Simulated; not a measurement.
**Energy landscape near a CsK3 structure**

Level of theory: DFT PBE, scalar-relativistic, plane waves, PAW.

Plane waves to 420 eV, a k mesh through Γ of 8×8×8 on the computed 4-atom cell and Gaussian smearing (0.10 eV); no spin polarisation.

Reference cell:

```xyz
4
Lattice="0.0000 5.5469 5.5469 5.5469 0.0000 5.5469 5.5469 5.5469 0.0000" Properties=species:S:1:pos:R:3 pbc="T T T"
K     2.7734    2.7734    2.7734
K     8.3203    8.3203    8.3203
K     5.5469    5.5469    5.5469
Cs    0.0000    0.0000    0.0000
```

Each variant moves atoms of this cell by the vectors given, if any (Å), and then applies a symmetric strain (tensor components, Cartesian axes). The reference cell isn't relaxed at this level. Energies are per atom at zero smearing, counted from the lowest variant. Pressure is positive in compression.

1. strain (xx yy zz yz xz xy, %) -1.39 -1.39 -1.39 0.00 0.00 0.00
2. strain (xx yy zz yz xz xy, %) 1.52 1.52 1.52 0.00 0.00 0.00
3. strain (xx yy zz yz xz xy, %) -1.88 -1.88 -1.88 0.00 0.00 0.00
4. strain (xx yy zz yz xz xy, %) 4.49 4.49 4.49 0.00 0.00 0.00

```json
{"variant": "1", "ΔE (meV/atom)": "0.0", "P (GPa)": "0.05", "space group": "Fm-3m"}
{"variant": "2", "ΔE (meV/atom)": "3.5", "P (GPa)": "-0.19", "space group": "Fm-3m"}
{"variant": "3", "ΔE (meV/atom)": "0.6", "P (GPa)": "0.10", "space group": "Fm-3m"}
{"variant": "4", "ΔE (meV/atom)": "17.4", "P (GPa)": "-0.35", "space group": "Fm-3m"}
```

Cost: 4 timed runs behind this (PBE single point; inputs of 4 atoms) needed 29 to 38 s of wall time each, on one thread (processor not recorded). Launch command: `dft run input.yaml --threads 1 --pin off --max-ram 1331MiB --backend cpu --events-out ev --progress --plain --runs-dir out`. The program was a development build.
